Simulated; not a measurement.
Starting cell, TiRu (CsCl type):

```yaml
crystal:
  lattice:
    - [6.04196, 0.00000, 0.00000]
    - [3.02098, 3.02098, 0.00000]
    - [0.00000, 0.00000, 3.02098]
  atoms:
    - { symbol: Ti, position: [0.00000, 0.00000, 0.00000] }
    - { symbol: Ti, position: [0.50000, 0.00000, 0.00000] }
    - { symbol: Ru, position: [0.00000, 0.50000, 0.50000] }
    - { symbol: Ru, position: [0.50000, 0.50000, 0.50000] }
```

A phonon eigenvector at M = (0.5, 0.5, 0.0) is frozen into this cell: atom i moves by Q times the vector below, so Q is the largest atomic displacement, in Å. The cell is held. (q is in reciprocal vectors of the primitive cell; the cell shown is doubled to hold the pattern.)

```csv
atom,x,y,z
Ru3,0.000,0.000,-1.000
Ru4,0.000,0.000,1.000
```

Atoms not listed stay in place.

Computed with LDA (plane waves to 420 eV, PAW, scalar-relativistic). k mesh 15×15×15 (Γ-centred), Fermi-Dirac smearing 0.05 eV. The energy includes the smearing's −TS. With partly filled bands, energies and forces of such displacements shift with the k mesh and the smearing. TiRu is run without spin polarisation. TiRu was relaxed with its symmetry unable to fall. ΔE is measured from the undisplaced structure. The last digit holds for this mesh only.

```tsv
Q (Å)	ΔE (meV/cell)
-0.180	334.8
-0.150	235.3
-0.120	152.1
-0.090	withheld
-0.060	38.5
-0.030	9.6
0.000	0.0
0.030	9.6
0.060	38.5
0.090	withheld
0.120	152.1
0.150	235.3
0.180	334.8
```

Problem. Fit an even polynomial form (powers 2, 4) to the given rows and predict ΔE at Q = -0.090.

Solution. Least squares on the 11 given rows: ΔE = (10740)·Q² + (-12650)·Q⁴, in meV/cell with Q in Å; root-mean-square residual 0.06 meV/cell. At -0.090 the fit gives 86.2 meV/cell; the calculation gives 86.2 meV/cell, the same to the digits shown. The quadratic term alone would give 87.0 meV/cell.

(A displaced cell: forces are minus the slopes of the energy, force constants its curvatures, and phonons follow from these.)
